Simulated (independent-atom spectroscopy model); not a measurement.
Model calculation of the angle-resolved photoelectron peak ratio of a uniform film on a substrate, with effective attenuation lengths from TPP-2M inelastic mean free paths (nominal band gaps) corrected for elastic scattering by the single-scattering albedo, Dirac-Hartree-Slater cross sections, magic-angle geometry in the dipole approximation. Angles are from the surface normal. Film Pt (20.55 g/cm³) on GaAs (5.32 g/cm³), photon energy 1486.7 eV, peaks Pt 4d5/2 (film) and Ga 2p3/2 (substrate).

Attenuation lengths: 1.02 nm for the film peak in the film, 0.500 nm for the substrate peak in the film and 0.826 nm in the substrate.

Problem. The model is R = R∞·[1 − exp(−d/(L_f cos θ))]/exp(−d/(L_s cos θ)), with L_f and L_s the lengths of the film and substrate peaks in the film, and R∞ = 1.892 the ratio of the two bulk signals. How thick is the film?

```csv
emission angle (°),film/substrate ratio
0,36.7
10,38.8
20,46.2
30,63.7
40,107
45,156
50,251
```

Solution. d = 1.6 nm. At normal emission 1 − exp(−d/L_f) = 0.790 and exp(−d/L_s) = 0.0407, which gives R ≈ 36.7.
